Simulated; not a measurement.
Formation energies at 0 K from DFT-LDA with PAW potentials, against the elements in the same set-up, with no fitted corrections:

```tsv
phase	ΔH_f (eV/atom)
Al2Cu, fluorite or antifluorite type	-0.215
AlCu, CsCl type	-0.163
```

Q: Is AlCu3, Cu3Au type stable against these phases and the elements? Estimate its formation energy too.

A: Its ΔH_f is -0.199 eV/atom. The lowest competing mixture is 0.50 AlCu + 0.50 Cu (fractions of atoms) at -0.081 eV/atom, so it lies 118 meV/atom below it and is stable within this set. The set holds only these three cubic compounds and the elements. It lacks the known phases tetragonal Al2Cu, monoclinic AlCu and Al4Cu9, which could change the result.

Not the usual ambient phase: Al2Cu, fluorite or antifluorite type. Standing as an ambient phase not checked: AlCu3, Cu3Au type; AlCu, CsCl type. Unstable at this level: AlCu, CsCl type. All cells were relaxed under the symmetry of their starts (and spin orders); stability against distortions was not tested throughout. Rows with no word on spin ran without spin polarisation.

Potentials: the later of the program's two PAW sets.

Formation energies count from the lowest solids of the elements computed at the same level, not from gases.
